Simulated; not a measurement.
**Is this Al₂Ru₃ stable against decomposition?**

Theory: DFT PBE, scalar-relativistic, plane waves, PAW. All cells share a 420 eV cutoff and Γ-centred k meshes spaced at most about 0.3 Å⁻¹ (about 0.25 or finer for metals, 2π included). No spin polarisation.

Formation energies are uncorrected and refer to the elements' standard structures at the same level.

These are static total energies at zero pressure.

The competitors are the elements and 6 reference phases of this chemical system (from databases or known types: Al13Ru4, Al2Ru, Al3Ru, Al3Ru2, Al6Ru, AlRu), relaxed at the same level; other known phases may be missing.

The candidate was reached from: La2O3 type (P-3m1).

```
CELL_PARAMETERS angstrom
4.10551 0.00000 0.00000
-2.05276 3.55548 0.00000
0.00000 0.00000 5.13155
ATOMIC_POSITIONS crystal
Al 0.66667 0.33333 0.84975
Al 0.33333 0.66667 0.15025
Ru 0.66667 0.33333 0.36554
Ru 0.33333 0.66667 0.63446
Ru 0.00000 0.00000 0.00000
```

The lowest competing mixture at this composition:

| phase | space group | source | share of atoms | ΔE_f (eV/atom) |
| --- | --- | --- | --- | --- |
| Ru | - | element | 0.2000 | 0.000 |
| AlRu | Pm-3m (No. 221) | Materials Project | 0.8000 | -0.638 |

**Question.** What are the hull's energy here, the candidate's formation energy and its margin?

**Answer.** The hull lies at -0.510 eV/atom, the weighted sum of the last column. The candidate has 0.027 eV/atom, which is 0.54 eV/atom above it. The candidate matches no cell in the subsets of the Crystallography Open Database and the Materials Project at hand. The margin is far too high for a likely synthesis.
